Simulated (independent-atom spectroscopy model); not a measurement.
Calculated: angle-resolved photoelectron peak ratio of a uniform film on a substrate, with effective attenuation lengths from TPP-2M inelastic mean free paths (nominal band gaps) corrected for elastic scattering by the single-scattering albedo, Dirac-Hartree-Slater cross sections, magic-angle geometry in the dipole approximation. Angles are from the surface normal. Film W (17.36 g/cm³) on SiO₂ (2.2 g/cm³), photon energy 5414.7 eV, peaks W 3d5/2 (film) and Si 1s (substrate).

Attenuation lengths: 3.35 nm for the film peak in the film, 3.33 nm for the substrate peak in the film and 8.08 nm in the substrate.

Q: The model is R = R∞·[1 − exp(−d/(L_f cos θ))]/exp(−d/(L_s cos θ)), with L_f and L_s the lengths of the film and substrate peaks in the film, and R∞ = 3.976 the ratio of the two bulk signals. How thick is the film?

| emission angle (°) | film/substrate ratio |
| --- | --- |
| 0 | 1.24 |
| 10 | 1.26 |
| 20 | 1.33 |
| 30 | 1.47 |
| 40 | 1.70 |
| 45 | 1.87 |
| 50 | 2.10 |
| 55 | 2.41 |

A: d = 0.91 nm. At normal emission 1 − exp(−d/L_f) = 0.238 and exp(−d/L_s) = 0.761, which gives R ≈ 1.24.
